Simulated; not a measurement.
An elastic tensor (GPa, Voigt order, standard axes) from PBE (plane waves, PAW):

```
  505    156    247  -27.2    0.0    0.0
  156    505    247   27.2    0.0    0.0
  247    247    526    0.0    0.0    0.0
-27.2   27.2    0.0    162    0.0    0.0
  0.0    0.0    0.0    0.0    162  -27.2
  0.0    0.0    0.0    0.0  -27.2    174
```

Question: Pick the material that matches.
A) MnS, nearly rock salt
B) La2O3, La2O3 or Ni2Al3 type
C) W2C, P-3m1 (C on 1a, W on 2d)

Answer: C, W2C, P-3m1 (C on 1a, W on 2d)

Symmetry was held in the PBE relaxation. No spin polarisation was allowed. As this level gives no gap, shear constants depend on the k-mesh and smearing (Fermi–Dirac, 0.1 eV here). Spin–orbit coupling is left out wherever it is not named.

Potentials: the later of the program's two PAW sets.
